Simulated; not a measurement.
MgS:
```cif
data_MgS
_chemical_formula_sum 'S1 Mg1'
_space_group_name_H-M_alt 'P 1'
_space_group_IT_number 1
_cell_length_a 3.62680
_cell_length_b 3.62680
_cell_length_c 3.62680
_cell_angle_alpha 60.000
_cell_angle_beta 60.000
_cell_angle_gamma 60.000
loop_
_space_group_symop_operation_xyz
  'x, y, z'
loop_
_atom_site_label
_atom_site_type_symbol
_atom_site_fract_x
_atom_site_fract_y
_atom_site_fract_z
_atom_site_occupancy
S1 S 0.00000 0.00000 0.00000 1
Mg1 Mg 0.50000 0.50000 0.50000 1
```

Relaxed with LDA.

### Question
Decompose the optical modes at the zone centre into irreducible representations, and say which are infrared and Raman allowed.

### Answer
Point group m-3m: Γ_opt = T1u. Infrared: T1u. Raman: none.

### Question
Assign frequencies (DFPT, LDA (plane waves, PAW); without the LO–TO term).

### Answer
T1u 252 cm⁻¹.

Space group Fm-3m (rock salt). The cell was relaxed with LDA under the symmetry of its start; phonons on a q-mesh show no instability.

Potentials: the later of the program's two PAW sets.
